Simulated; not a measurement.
FeCo (CsCl type)

```xyz
2
Lattice="2.8387 0.0000 0.0000 0.0000 2.8387 0.0000 0.0000 0.0000 2.8387" Properties=species:S:1:pos:R:3 pbc="T T T"
Fe     0.0000     0.0000     0.0000
Co     1.4193     1.4193     1.4193
```

Scan: atom 1 (Fe, nearest neighbour Co at 2.458 Å; its periodic images, 2.8 Å or more away, move with it) is displaced along Cartesian z, direction (0.000, 0.000, 1.000) in Cartesian axes, by s. The other atoms stay.

Method: r2SCAN (plane waves to 500 eV, PAW, scalar-relativistic). k mesh 13×13×13 (Γ-centred), Fermi-Dirac smearing 0.05 eV. E stands for the smeared free energy. With partly filled bands, energies and forces of such displacements shift with the k mesh and the smearing. On this mesh the relaxed cell isn't quite at rest: it carries a pressure of 0.1 GPa (compression positive) at the zero of the scan. FeCo was relaxed with its symmetry unable to fall. Relaxed FeCo ends ferromagnetic. The magnetic order is the one the run started from; other orders were not tried. ΔE is measured from the undisplaced structure. The last digit holds for this mesh only.

```
s (Å)   ΔE (meV/cell)
------  -------------
-0.490          954.8
-0.392          624.8
-0.294       withheld
-0.196          158.9
-0.098           39.8
0.000             0.0
0.098            39.8
0.196           158.9
0.294        withheld
0.392           624.8
0.490           954.8
```

**Question.** Fit an even polynomial form (powers 2, 4, 6) to the given rows and predict ΔE at s = 0.294.

**Answer.** Least squares on the 9 given rows: ΔE = (4147)·s² + (-204.8)·s⁴ + (-2105)·s⁶, in meV/cell with s in Å; root-mean-square residual 0.03 meV/cell. At 0.294 the fit gives 355.6 meV/cell; the calculation gives 356.2 meV/cell, so the interpolation is off by -0.6 (-0.2 %). The quadratic term alone would give 358.5 meV/cell.

(For displaced atoms, the force is minus the slope of the energy, and its curvature is a force constant, which sets phonon frequencies.)
